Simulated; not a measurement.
Ba:
```
CELL_PARAMETERS angstrom
      0.00000     3.57533     3.58867
      2.53705     0.00000     3.58867
      2.53705     3.57533     0.00000
ATOMIC_POSITIONS crystal
  Ba 0.50000 0.50000 0.50000
```

Relaxed with r²SCAN. Special points in fractions of this cell's reciprocal vectors: Γ (0.000, 0.000, 0.000); Y (0.500, 0.000, 0.500); C0 (0.500, 0.249, 0.749); A0 (0.500, 0.751, 0.251); Z (0.500, 0.500, 0.000); B0 (0.998, 0.500, 0.498); D0 (0.002, 0.500, 0.502); T (0.000, 0.500, 0.500); G0 (0.002, 0.502, 0.500); H0 (0.998, 0.498, 0.500); L (0.500, 0.500, 0.500).

### Question
List the band energies nearest the Fermi level at these points for DFT-r²SCAN with PAW potentials.

### Answer
In eV from the Fermi level; about four levels below and three above (degenerate sets whole), none deeper than 8.9 eV; points with the same levels are listed once.

```
k         below           above
--  -----------  --------------
Γ         -2.83  2.10 2.12 2.13
Y         -0.83  0.90 1.13 3.46
C0            –  0.55 0.56 0.57
Z         -0.83  0.90 1.10 3.48
B0  -0.56 -0.55  4.24 4.25 4.27
L         -0.83  0.91 1.11 3.46
```

Space group Fmmm (nearly bcc (W type)). The cell lies within 0.08 Å of space group Im-3m (bcc (W type)), so the lower symmetry may be a remainder of the relaxation. The cell was relaxed with r²SCAN under the symmetry of its start. Scalar-relativistic: spin–orbit coupling is off unless named, which matters more the heavier the elements.

Potentials: the earlier of the program's two PAW sets. The files were generated under PBE; for other functionals the program regenerates the frozen cores, and for LDA and PBEsol the local potential too.
